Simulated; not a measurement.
Input:

Input:
```yaml
crystal:
  lattice:
    - [-1.9252840514, 1.9252840514, 4.8669140617]
    - [1.9252840514, -1.9252840514, 4.8669140617]
    - [1.9252840514, 1.9252840514, -4.8669140617]
  atoms:
    - { symbol: Y, position: [0.0, 0.0, 0.0] }
    - { symbol: Co, position: [0.75, 0.25, 0.5] }
    - { symbol: Co, position: [0.25, 0.75, 0.5] }
    - { symbol: Si, position: [0.6294661183, 0.6294661183, 0.0] }
    - { symbol: Si, position: [0.3705338817, 0.3705338817, 0.0] }
kpoints:
  mp_grid: { grid: [15, 15, 15] }
hamiltonian:
  xc: r2scan
  pseudopotentials: { kind: paw }
scf:
  occupations: { method: gaussian, width: 0.05 }
relax:
  f_tol: 0.01
  max_steps: 60
  cell: { stress_tol: 0.015 }
output: { eigenvalues: true }
```

Output (shortened):

```
basis.fft_grid_basis auto: the FFT boxes are laid along the combinations [[1, 0, 1], [0, 1, 1], [0, 0, 1]] of the cell's own vectors, 3.851, 3.851 and 5.577 Å …
Pseudopotential: Y, paw, valence charge 11
Pseudopotential: Co, paw, valence charge 17
Pseudopotential: Si, paw, valence charge 4
Functional definition: r2SCAN
Crystal: 5 atoms, lattice volume = 72.161 Å³
Basis set: ecut = 500 eV, 1805 PW (Γ), FFT grids on a1+a3, a2+a3, a3, exchange–correlation on 120×120×180 points (64 copies of the dense FFT grid, shifted against one another)
Bands: 32, of which v1, the nominal top of the filled ones, is band 27 counted from 1 (26 counted from 0)
Symmetry: 16 space group operations
Space group: I4/mmm (ITA 139), of the structure as read, at distance tolerance 4.2e-5 Å
k-points: 288 of 3375
SCF iter   1: F=—  HF=-15404.677299 eV  |F-HF|=—  |Δ(HF+E_count)|=         —  Δρ=2.16e-2  dr2=2.95e-1  dr2_τ=1.02e-1  ethr=1.77e-3  ⟨swp⟩=6.1  Hψ=38837  notcnv=0
preconditioner: auto → Kerker (q_TF=auto, 2.592 Å⁻¹)
SCF iter   2: F=—  HF=-15404.821954 eV  |F-HF|=—  |Δ(HF+E_count)|=   1.45e-1  Δρ=2.20e-2  dr2=2.07e-1  dr2_τ=2.20e-3  ethr=5.57e-4  ⟨swp⟩=2.2  Hψ=16433  notcnv=0  defer=301
SCF iter   3: F=—  HF=-15404.801335 eV  |F-HF|=—  |Δ(HF+E_count)|=   2.06e-2  Δρ=8.62e-3  dr2=5.57e-2  dr2_τ=3.11e-4  ethr=3.90e-4  ⟨swp⟩=2.2  Hψ=13352  notcnv=0  defer=301
SCF iter   4: F=—  HF=-15404.796780 eV  |F-HF|=—  |Δ(HF+E_count)|=   4.56e-3  Δρ=2.58e-3  dr2=3.48e-3  dr2_τ=1.53e-4  ethr=1.05e-4  ⟨swp⟩=2.0  Hψ=11442  notcnv=0  defer=301
SCF iter   5: F=—  HF=-15404.797206 eV  |F-HF|=—  |Δ(HF+E_count)|=   4.26e-4  Δρ=1.22e-3  dr2=9.05e-4  dr2_τ=4.78e-5  ethr=6.56e-6  ⟨swp⟩=2.5  Hψ=15475  notcnv=0  defer=299
SCF iter   6: F=—  HF=-15404.797228 eV  |F-HF|=—  |Δ(HF+E_count)|=   2.12e-5  Δρ=8.23e-4  dr2=4.54e-4  dr2_τ=3.03e-6  ethr=1.71e-6  ⟨swp⟩=2.1  Hψ=13216  notcnv=0  defer=299
SCF iter   7: F=—  HF=-15404.797221 eV  |F-HF|=—  |Δ(HF+E_count)|=   6.91e-6  Δρ=1.41e-4  dr2=1.80e-5  dr2_τ=1.04e-6  ethr=8.57e-7  ⟨swp⟩=1.7  Hψ=9868  notcnv=0  defer=297
SCF iter   8: F=—  HF=-15404.797230 eV  |F-HF|=—  |Δ(HF+E_count)|=   8.89e-6  Δρ=4.28e-5  dr2=1.32e-6  dr2_τ=1.78e-8  ethr=3.40e-8  ⟨swp⟩=2.0  Hψ=13238  notcnv=0  defer=297
SCF iter   9: F=-15404.797230 eV  HF=-15404.797230 eV  |F-HF|=4.86e-8  |Δ(HF+E_count)|=   1.92e-7  Δρ=9.24e-6  dr2=7.15e-8  dr2_τ=1.34e-9  ethr=1.89e-10  ⟨swp⟩=8.0  Hψ=45596  notcnv=0
SCF 1 converged in 9 iterations: F = -15404.797230 eV  dr2 = 7.15e-8
relax step   1: F+E_penalty+E_count = -15404.79722977 eV  Δ(F+E_penalty+E_count) = +0.000e0 eV  max|allowed force component| = 8.328e-3 eV/Å  Δτ_max = 0.0000 Å  P = -0.017 GPa  Ω = 72.161 Å³  (9 SCF iters, dr2 threshold 1.00e-7 eV, accepted)
Crystal: 5 atoms, lattice volume = 72.164 Å³
iter 1 solved again at ethr=3.79e-9 eV; its pass at ethr=3.10e-3 eV (dr2=2.01e-6 eV) is discarded
SCF iter   1: F=—  HF=-15404.797230 eV  |F-HF|=—  |Δ(HF+E_count)|=         —  Δρ=7.54e-5  dr2=2.65e-6  dr2_τ=2.00e-5  ethr=3.79e-9  ⟨swp⟩=3.0  Hψ=49317  notcnv=0
preconditioner: auto → Kerker (q_TF=auto, 2.591 Å⁻¹)
SCF iter   2: F=—  HF=-15404.797241 eV  |F-HF|=—  |Δ(HF+E_count)|=   1.14e-5  Δρ=6.27e-5  dr2=1.81e-6  dr2_τ=3.35e-8  ethr=3.79e-9  ⟨swp⟩=2.0  Hψ=16853  notcnv=0
SCF iter   3: F=—  HF=-15404.797241 eV  |F-HF|=—  |Δ(HF+E_count)|=   5.40e-8  Δρ=4.27e-5  dr2=1.12e-6  dr2_τ=6.39e-9  ethr=3.42e-9  ⟨swp⟩=2.0  Hψ=12296  notcnv=0
SCF iter   4: F=—  HF=-15404.797241 eV  |F-HF|=—  |Δ(HF+E_count)|=   8.14e-8  Δρ=1.31e-5  dr2=1.42e-7  dr2_τ=4.30e-9  ethr=2.11e-9  ⟨swp⟩=1.1  Hψ=9232  notcnv=0
SCF iter   5: F=-15404.797241 eV  HF=-15404.797241 eV  |F-HF|=5.58e-10  |Δ(HF+E_count)|=   2.03e-9  Δρ=2.32e-6  dr2=7.01e-9  dr2_τ=3.76e-10  ethr=1.51e-11  ⟨swp⟩=3.1  Hψ=39087  notcnv=0
SCF 2 converged in 5 iterations: F = -15404.797241 eV  dr2 = 7.01e-9
relax step   2: F+E_penalty+E_count = -15404.79724094 eV  Δ(F+E_penalty+E_count) = -1.117e-5 eV  max|allowed force component| = 6.964e-3 eV/Å  Δτ_max = 0.0001 Å  P = -0.015 GPa  Ω = 72.164 Å³  energy of the carried Pulay correction = -1.390e-6 eV  (5 SCF …
Crystal: 5 atoms, lattice volume = 72.161 Å³
iter 1 solved again at ethr=1.44e-9 eV; its pass at ethr=3.10e-3 eV (dr2=7.65e-7 eV) is discarded
SCF iter   1: F=—  HF=-15404.797245 eV  |F-HF|=—  |Δ(HF+E_count)|=         —  Δρ=2.53e-5  dr2=7.57e-7  dr2_τ=5.08e-7  ethr=1.44e-9  ⟨swp⟩=2.0  Hψ=44275  notcnv=0
preconditioner: auto → Kerker (q_TF=auto, 2.592 Å⁻¹)
SCF iter   2: F=—  HF=-15404.797245 eV  |F-HF|=—  |Δ(HF+E_count)|=   3.11e-7  Δρ=2.31e-5  dr2=2.55e-7  dr2_τ=5.06e-9  ethr=1.43e-9  ⟨swp⟩=2.0  Hψ=12863  notcnv=0
SCF iter   3: F=—  HF=-15404.797245 eV  |F-HF|=—  |Δ(HF+E_count)|=   4.49e-9  Δρ=2.48e-5  dr2=5.05e-7  dr2_τ=1.53e-9  ethr=4.81e-10  ⟨swp⟩=2.0  Hψ=12844  notcnv=0
SCF iter   4: F=—  HF=-15404.797245 eV  |F-HF|=—  |Δ(HF+E_count)|=   4.89e-8  Δρ=5.90e-6  dr2=1.30e-8  dr2_τ=8.37e-10  ethr=4.81e-10  ⟨swp⟩=2.0  Hψ=12509  notcnv=0
SCF iter   5: F=—  HF=-15404.797245 eV  |F-HF|=—  |Δ(HF+E_count)|=  8.24e-10  Δρ=2.71e-6  dr2=3.62e-9  dr2_τ=1.81e-10  ethr=2.45e-11  ⟨swp⟩=2.0  Hψ=13107  notcnv=0
SCF iter   6: F=—  HF=-15404.797245 eV  |F-HF|=—  |Δ(HF+E_count)|=  3.04e-10  Δρ=1.41e-6  dr2=1.16e-9  dr2_τ=5.89e-12  ethr=6.83e-12  ⟨swp⟩=1.0  Hψ=9218  notcnv=0
SCF iter   7: F=-15404.797245 eV  HF=-15404.797245 eV  |F-HF|=6.55e-11  |Δ(HF+E_count)|=  3.64e-11  Δρ=5.41e-7  dr2=1.35e-10  dr2_τ=1.91e-12  ethr=1.57e-12  ⟨swp⟩=4.0  Hψ=29793  notcnv=0
SCF 3 converged in 7 iterations: F = -15404.797245 eV  dr2 = 1.35e-10
relax step   3: F+E_penalty+E_count = -15404.79724478 eV  Δ(F+E_penalty+E_count) = -3.839e-6 eV  max|allowed force component| = 1.078e-3 eV/Å  Δτ_max = 0.0003 Å  P = -0.001 GPa  Ω = 72.161 Å³  energy of the carried Pulay correction = -3.961e-7 eV  (7 SCF …
Crystal: 5 atoms, lattice volume = 72.161 Å³
iter 1 solved again at ethr=3.92e-7 eV; its pass at ethr=3.10e-3 eV (dr2=2.08e-4 eV) is discarded
SCF iter   1: F=—  HF=-15404.797249 eV  |F-HF|=—  |Δ(HF+E_count)|=         —  Δρ=1.69e-6  dr2=6.91e-10  dr2_τ=9.70e-10  ethr=3.92e-7  ⟨swp⟩=3.1  Hψ=61745  notcnv=0
preconditioner: auto → Kerker (q_TF=auto, 2.592 Å⁻¹)
SCF iter   2: F=—  HF=-15404.797247 eV  |F-HF|=—  |Δ(HF+E_count)|=   1.17e-6  Δρ=7.76e-7  dr2=1.15e-10  dr2_τ=2.53e-10  ethr=1.30e-12  ⟨swp⟩=3.9  Hψ=27496  notcnv=0
SCF iter   3: F=—  HF=-15404.797247 eV  |F-HF|=—  |Δ(HF+E_count)|=  1.09e-10  Δρ=7.36e-7  dr2=2.48e-10  dr2_τ=2.15e-11  ethr=1.00e-12  ⟨swp⟩=2.6  Hψ=12315  notcnv=0
SCF iter   4: F=—  HF=-15404.797247 eV  |F-HF|=—  |Δ(HF+E_count)|=  1.82e-11  Δρ=4.36e-7  dr2=8.04e-11  dr2_τ=6.29e-12  ethr=1.00e-12  ⟨swp⟩=2.1  Hψ=10642  notcnv=0
SCF iter   5: F=—  HF=-15404.797247 eV  |F-HF|=—  |Δ(HF+E_count)|=  1.09e-11  Δρ=2.49e-7  dr2=2.77e-11  dr2_τ=1.90e-12  ethr=1.00e-12  ⟨swp⟩=1.0  Hψ=9216  notcnv=0
SCF iter   6: F=-15404.797247 eV  HF=-15404.797247 eV  |F-HF|=1.82e-12  |Δ(HF+E_count)|=    0.00e0  Δρ=8.11e-8  dr2=3.57e-12  dr2_τ=1.14e-13  ethr=1.00e-12  ⟨swp⟩=4.2  Hψ=39317  notcnv=0
SCF 4 converged in 6 iterations: F = -15404.797247 eV  dr2 = 3.57e-12
relax step   4: F+E_penalty+E_count = -15404.79724746 eV  Δ(F+E_penalty+E_count) = -2.680e-6 eV  max|allowed force component| = 1.077e-3 eV/Å  Δτ_max = 0.0000 Å  P = -0.001 GPa  Ω = 72.161 Å³  stress off target by 2.08e-3 GPa  SCF on the basis re-selected at …
basis re-selected at this cell: Δ(F+E_penalty+E_count) = -2.680e-6 eV, ΔP =  0.000 GPa vs the last step
the relaxation is at rest under the 16 symmetry operations that the run kept from its start: a minimum is not shown …
SCF converged after 6 iterations
Stability not checked: this state was not tested for a lower state beside it, because too few of the mixer's solves of this state at the end of the SCF gave a …
Free energy (F): -15404.797247 eV
Harris-Foulkes:  -15404.797247 eV  (|F-HF|=1.82e-12)
Internal energy: -15404.794937 eV  (E = F + TS)
E sigma→0 (E₀):  -15404.796092 eV
Entropy (-TS):   -0.002311 eV (-0.462 meV/atom)
Fermi energy:    14.025560 eV
--- Per-component energies (eV) ---
  E_band       = -700.815754
  E_kinetic    = 1310.344826
  E_local      = -8627.040180  (includes V_loc(G=0)·N_el)
  E_nonlocal   = 1010.905377
  E_hartree    = 3712.013161
  E_xc         = -593.089273
  E_vxc        = -791.947098  (∫ρ·V_xc dr)
  E_paw        = -6929.795360  (= ΣΔE_a)
  E_vpaw       = -1073.454495  (= ΣTr[D̂ρ^β])
  E_aug_tail   = 0.000076  (compensation charges beyond the density's cutoff)
  E_vtau       = 46.349220  (kinetic-family band-sum trace: ∫τ·v_τ [+ j·A + Jᵃ·Aᵃ] dr)
  E_ewald      = -5287.236333
  E_core_change = -0.897232  (= ΣΔE_core)
  E_smearing   = -0.002311  (= −TS)
  E_closure    = 0.000000  (closes the sum)
  Σ components = -15404.797247   (vs F -15404.797247, Δ=0.00e0)
  [band-id]    e_kinetic+e_local+e_nonlocal+2·e_hartree+e_vxc+e_vpaw+e_augmentation_tail+e_vtau = -700.815951   (vs E_band -700.815754, Δ=-1.97e-4)
--- Forces (eV/Å), atoms counted from 1 ---
  atom   1  Y      0.00000000     0.00000000     0.00000000
  atom   2  Co     0.00000000     0.00000000     0.00000000
  atom   3  Co     0.00000000     0.00000000     0.00000000
  atom   4  Si     0.00000000     0.00000000     0.00107690
  atom   5  Si     0.00000000     0.00000000    -0.00107690
  max |Σ_I F_I| component: 1.99e-17 eV/Å
--- Stress (GPa, compression-positive) ---
       -0.000719       0.000000       0.000000
        0.000000      -0.000719       0.000000
        0.000000       0.000000      -0.002084
  P = ⅓ Tr σ = -0.0012 GPa (-0.012 kbar)
--- Band table (eV; the first three rows and the last of 288) ---
  k-point 0: bands = ["-84.4112", "-84.3997", "-46.3550", "-46.3550", "-46.2888", "-46.2888", "-46.1261", "-46.1116", "-29.5993", "-8.9913", "-8.9519", "-8.9519", "2.2963", "6.8488", "7.8692", "10.5077", "10.5077", "10.9703", "11.0128", "11.7661", "11.7661", …
  k-point 1: bands = ["-84.4110", "-84.4000", "-46.3553", "-46.3518", "-46.2921", "-46.2886", "-46.1258", "-46.1119", "-29.5983", "-8.9891", "-8.9622", "-8.9593", "2.3937", "6.8297", "7.9542", "10.3676", "10.5193", "10.9995", "11.0286", "11.5142", "11.8602", …
  k-point 2: bands = ["-84.4103", "-84.4007", "-46.3563", "-46.3430", "-46.3012", "-46.2878", "-46.1248", "-46.1128", "-29.5956", "-8.9898", "-8.9830", "-8.9802", "2.6733", "6.7853", "8.1794", "10.0452", "10.5556", "10.8956", "11.0065", "11.1390", "12.0430", …
  k-point 287: bands = ["-84.4111", "-84.3999", "-46.3543", "-46.3542", "-46.2896", "-46.2896", "-46.1260", "-46.1118", "-29.5982", "-9.0149", "-8.9615", "-8.9507", "3.8450", "3.9590", "9.0466", "10.4260", "10.4578", "11.0290", "11.1835", "11.3123", …
--- Relaxed structure (3 steps of the walk, 3 accepted, 1 SCFs on fresh bases) ---
  F+E_penalty+E_count = -15404.79724746 eV   max|allowed force component| = 1.077e-3 eV/Å   (the final SCF, on the basis selected at the relaxed cell)
  cell:  # Å, volume = 72.1613 Å³
    - [-1.9248490456658816, 1.9248490456658816, 4.8691291660023]
    - [1.9248490456658816, -1.9248490456658816, 4.8691291660023]
    - [1.9248490456658816, 1.9248490456658816, -4.8691291660023]
  atoms:
    - { symbol: Y, position: [0.0, 0.0, 0.0] }
    - { symbol: Co, position: [0.7499999999999999, 0.25, 0.5] }
    - { symbol: Co, position: [0.25, 0.7499999999999999, 0.5] }
    - { symbol: Si, position: [0.6295123144221334, 0.6295123144221334, 0.0] }
    - { symbol: Si, position: [0.37048768557786654, 0.37048768557786654, 0.0] }
```

Cost: very roughly 8 core-minutes on shared cores.

The first step of the workflow began from a Materials Project structure, measured or hypothetical; the Crystallography Open Database copy checked does not list it. Its standing as an ambient phase is unchecked. The cell was relaxed with r²SCAN under the symmetry of its start; its stability against distortions is not shown here. No spin polarisation was allowed. Spin–orbit coupling is left out wherever it is not named.

Potentials: the later of the program's two PAW sets.

The program is a plane-wave DFT code.
